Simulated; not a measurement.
# ScRu: reading a single point

```
Sc Ru
1.0
     6.51474   -0.04633   -0.09263
    -0.04633    6.26453   -0.13797
    -0.04631   -0.06898    3.15474
Sc Ru
4 4
Direct
  0.25369 0.26140 0.52081
  0.26165 0.73767 0.47364
  0.71869 0.24825 0.50992
  0.73789 0.75207 0.49620
  0.98992 0.99746 0.99513
  0.99298 0.49280 0.97397
  0.49512 0.00744 0.98017
  0.47213 0.48507 0.01575
```

Method: PBE, no spin polarisation; PAW, plane waves to 420 eV, 3×3×6 (shifted by 0, 0.5, 0 steps) mesh, fermi-dirac occupations (width 0.1 eV), atoms fixed.

Task: Is it stable against the elements?

Result: -0.43 eV an atom against the elements' usual phases (free molecules for gases, crystals otherwise, with no correction for O₂ or N₂), so it is bound against them; other compounds may still compete. Relaxing would lower it.

Task: Where is the largest force?

Result: The largest is on Sc1: 2.64 eV/Å, components (-1.92, -1.71, -0.62). It makes 155° with the line to a nearest neighbour, Ru8 at 2.46 Å, pointing away from it.

Task: What do density and ELF say about some of the short contacts?

Result: Sc–Ru at 2.46 Å: least valence density 0.42 e/Å³ and ELF 0.16 there. Sc–Sc at 2.99 Å: least valence density 0.16 e/Å³ and ELF 0.15 there. Ru–Ru at 3.00 Å: least valence density 0.30 e/Å³ and ELF 0.40 there. These are pseudo-fields; inside the PAW spheres they differ from the all-electron ones.

Task: Metal or insulator?

Result: It is a metal, with about 6.4 states/eV a cell as the mean within 0.25 eV of the Fermi level, mostly Ru d (57 %) and Sc d (26 %).

Origin: a strained cell with displaced atoms, so it need not be a known compound. Caveats: the k mesh is coarse if the cell is a metal; atoms or cell far from equilibrium.

Timing: the run behind this (8 atoms in its input) needed 35 s of wall time on 2 threads (processor not recorded). The program was a development build.
